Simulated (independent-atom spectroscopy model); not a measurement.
Cr₃B₄: photoelectron survey

Material: Cr₃B₄, density 5.766 g/cm³ (from a cell in the Crystallography Open Database). Simulated without chemical shifts from Dirac-Slater cross sections, dipole angular factors and TPP-2M paths; analyser transmission is flat. The TPP-2M gap parameter is set to 0, which shortens the paths if the solid is an insulator. Listed are full shells bound by more than 14 eV, with kinetic energy above 150 eV and area above 1 % of the strongest (a doublet is listed only if both partners pass the cuts on binding and kinetic energy, and then whole if its stronger partner passes 1 %); Auger lines and the 2s levels of N, O and F are left out, and shallow levels are bands in real solids.

Input settings:

```yaml
task: "xps"
elements: ["Cr", "B"]
counts: [3, 4]
density: 5.766   # g/cm^3
photon_energy: 1486.7   # eV
source_analyser_angle: 60   # deg
valence_electrons: 30
tpp_gap_parameter: 0.0   # eV
```

Conditions: photon energy 1486.7 eV, 60° between source and analyser.

Peaks as binding energy (eV) (assignment, relative intensity): 42.2 (Cr 3p, 21.7), 74.1 (Cr 3s, 11.3), 188.0 (B 1s, 11.4), 574.1 (Cr 2p3/2, 100.0), 583.8 (Cr 2p1/2, 51.3), 696.0 (Cr 2s, 48.7).
